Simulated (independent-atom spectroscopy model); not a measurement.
**X-ray reflectivity of Co / Si**

Model calculation of the specular X-ray reflectivity by Parratt recursion with Névot-Croce roughness and Henke factors; no beam divergence or background; θ is the grazing angle of incidence, not 2θ. Photon energy 6930.3 eV; layers from the top.

| layer | density (g/cm³) | thickness (nm) | roughness of its top (nm) |
| --- | --- | --- | --- |
| Co | 7.94 | 14.6 | 0.75 |
| Si | 2.33 | substrate | 0.18 |

```
θ (°)  log₁₀ R
  0.1     0.00
 0.15    -0.01
  0.2    -0.01
 0.25    -0.01
  0.3    -0.02
 0.35    -0.04
  0.4    -0.09
 0.45    -0.23
  0.5    -0.69
 0.55    -2.09
  0.6    -1.61
 0.65    -1.36
  0.7    -1.49
 0.75    -1.90
  0.8    -2.83
 0.85    -3.12
  0.9    -2.39
 0.95    -2.24
    1    -2.33
 1.05    -2.66
  1.1    -3.38
 1.15    -4.67
  1.2    -3.27
 1.25    -2.97
  1.3    -2.94
 1.35    -3.12
  1.4    -3.53
 1.45    -4.39
  1.5    -4.25
 1.55    -3.69
  1.6    -3.52
 1.65    -3.55
  1.7    -3.75
 1.75    -4.14
  1.8    -4.59
 1.85    -4.39
  1.9    -4.10
 1.95    -4.00
    2    -4.06
 2.05    -4.24
  2.1    -4.51
 2.15    -4.69
  2.2    -4.60
 2.25    -4.46
  2.3    -4.42
 2.35    -4.48
  2.4    -4.62
 2.45    -4.78
  2.5    -4.86
 2.55    -4.83
  2.6    -4.78
 2.65    -4.78
  2.7    -4.83
 2.75    -4.92
  2.8    -5.01
 2.85    -5.06
  2.9    -5.07
 2.95    -5.06
    3    -5.08
 3.05    -5.12
```

The reflectivity stays below one half from 0.5° on. Away from its ends the grid shows 7 minima deeper than 0.02 in log₁₀ R, and log₁₀ R is -5.1 at 3.05°.
